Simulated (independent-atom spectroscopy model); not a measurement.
Calculated thin-foil intensities (RBEB ionisation, xraylib yields and rates) for an ideal detector. Only a fixed set of main lines is modelled (Kα, Kβ; from Sc Lℓ, Lη, Lα, Lβ1-4,6,15, Lγ1-3; from Gd Mα and Mβ, which are rough), and Siegbahn partners within 80 eV are merged at their weighted mean. Lines under 0.5 % are left out. Conditions: 200 keV beam, spectrum up to 20 keV.

**Question.** Which composition gives this spectrum?

```
energy (keV)  relative intensity
       0.743                 5.7
       0.760                 1.5
       0.851                76.9
       0.868                21.2
       0.940                 4.1
       1.405               100.0
       1.449                34.2
       1.487                34.4
       6.151                 3.5
       6.944                81.8
       7.058                0.96
       7.472                82.4
       7.745                 6.8
       7.811                35.8
       7.909                0.83
       7.939                 9.3
       8.189                13.9
       8.265                11.2
       9.088                 6.3
       9.412                 4.0
```

In this model the signal per atom, relative to the largest, is 0.824 for the peak at 7.472, 1.00 for the peak at 1.405, 0.689 for the peak at 1.487.

A. Er₂AlNi₂
B. ErAlNi
C. Er₃AlNi₈
D. ErAl₃Ni₂

**Answer.** A. Assignments: 0.743 Ni Lℓ, 0.760 Ni Lη, 0.851 Ni Lα1,2, 0.868 Ni Lβ1, 0.940 Ni Lβ3,4, 1.405 Er Mα1,2, 1.449 Er Mβ, 1.487 Al Kα1,2, 6.151 Er Lℓ, 6.944 Er Lα1,2, 7.058 Er Lη, 7.472 Ni Kα1,2, 7.745 Er Lβ4, 7.811 Er Lβ1, 7.909 Er Lβ6, 7.939 Er Lβ3, 8.189 Er Lβ2,15, 8.265 Ni Kβ1,3, 9.088 Er Lγ1, 9.412 Er Lγ2,3. Intensity over signal per atom gives Ni 82.4/0.824 ≈ 100, Er 100.0/1.00 ≈ 100, Al 34.4/0.689 ≈ 50, in the ratio 2 : 2 : 1.
